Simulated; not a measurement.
**GdRu3B2**

Method: r²SCAN, scalar-relativistic; collinear spin; PAW, 500 eV, 6×6×10 k-mesh, Gaussian smearing of 0.05 eV; PAW files: the program's generated set soft_2.

```
Gd B Ru
1.0
     5.49439    0.00000    0.00000
    -2.74720    4.75828    0.00000
     0.00000    0.00000    3.02221
Gd B Ru
1 2 3
Direct
  0.00000 0.00000 0.00000
  0.33333 0.66667 0.00000
  0.66667 0.33333 0.00000
  0.50000 0.00000 0.50000
  0.50000 0.50000 0.50000
  0.00000 0.50000 0.50000
```

The chain of runs began from a cell as deposited in COD, expanded in volume.


Cell and atoms are those of this level's equilibrium.

The cell has space group P6/mmm (read at 0.01 Å). In it the stress is -0.05, -0.05, 0.10, 0.00, 0.00, 0.00 GPa, so the shape isn't fully relaxed, and the largest force component 0.000 eV/Å. Each change below starts from this cell, without further relaxation. Stress is in GPa, positive in compression, in the order xx, yy, zz, yz, xz, xy; energies are counted from the cell above and are free energies with the smearing's entropy, which match forces and stress in a metal.

What happens when atom 3 (B) is moved by 0.02 Å along y?

The energy changes by 1.5 meV per cell, and the force on it along the shift is -0.147 eV/Å (−F/u = 7.35 eV/Å²). Stress: 0.31, -0.40, 0.11, 0.00, 0.00, 0.00.
| atom | Fx (eV/Å) | Fy | Fz |
| --- | --- | --- | --- |
| Gd1 | 0.000 | -0.002 | 0.000 |
| B2 | 0.000 | 0.061 | 0.000 |
| B3 | 0.000 | -0.147 | 0.000 |
| Ru4 | 0.000 | 0.073 | 0.000 |
| Ru5 | -0.040 | 0.007 | 0.000 |
| Ru6 | 0.040 | 0.007 | 0.000 |
In a harmonic crystal the energy would rise by −½F·u = ½ × 7.35 × 0.02² eV = 1.5 meV, which matches.

What stress follows from an engineering strain of 1 % in xy, atoms carried along?

-0.02, -0.09, 0.17, 0.00, 0.00, -0.98 GPa; the energy changes by 2.4 meV per cell.
```
atom  Fx (eV/Å)      Fy     Fz
 Gd1      0.000   0.000  0.000
  B2     -0.086  -0.001  0.000
  B3      0.086   0.001  0.000
 Ru4      0.000   0.000  0.000
 Ru5      0.000   0.000  0.000
 Ru6      0.000   0.000  0.000
```
The change of the stress over the strain gives a clamped-atom stiffness of about 98 GPa for this component.
In a harmonic crystal the energy would rise by V(½Cε² − σ₀ε), with σ₀ the stress of the unstrained cell, = 2.4 meV, which matches.

All atoms and the cell are disturbed at random:
```xyz
6
Lattice="5.5912 -0.0018 -0.0052 -2.7972 4.6122 -0.0013 -0.0028 -0.0024 3.0287" Properties=species:S:1:pos:R:3 pbc="T T T"
Gd   -0.2017    0.0096    0.1346
B     0.1228    3.1161   -0.0172
B     2.9683    1.5342   -0.0045
Ru    2.9762   -0.0873    1.3901
Ru    1.1275    2.2265    1.5042
Ru   -1.4092    2.4180    1.5231
```
Give the energy change, the stress and the forces.

1477.3 meV per cell; stress 8.54, 18.63, 9.90, 1.14, -0.84, -0.90 GPa. Spin moments: Gd 7.03; Ru -0.13, -0.18, -0.21 μB.
| atom | Fx (eV/Å) | Fy | Fz |
| --- | --- | --- | --- |
| Gd1 | 1.256 | -0.347 | -0.851 |
| B2 | -1.189 | -0.705 | -0.663 |
| B3 | -0.790 | 0.454 | -0.308 |
| Ru4 | -2.013 | 4.610 | 1.397 |
| Ru5 | 4.937 | -3.214 | 0.243 |
| Ru6 | -2.200 | -0.798 | 0.182 |

Without a U the 4f levels of Gd lie too near the Fermi level, so their share of the states there, and what hangs on it, is overstated. No spin–orbit coupling, a notable omission for heavy elements. The run wasn't fully tested for a lower electronic state. Site moments are of spin, integrated over atomic spheres. No antiparallel order was tried.

Cost: 4 timed runs behind this (inputs of 6 atoms) took 44 s to 2.8 min of wall time each, on 4 threads of Arm Neoverse V1. Launch command: `dft run input.yaml --threads 4 --pin off --max-ram 8192MiB --backend cpu --events-out ev --progress --plain --runs-dir out`. The hosts were shared, so the times are rough. The program was a development build.
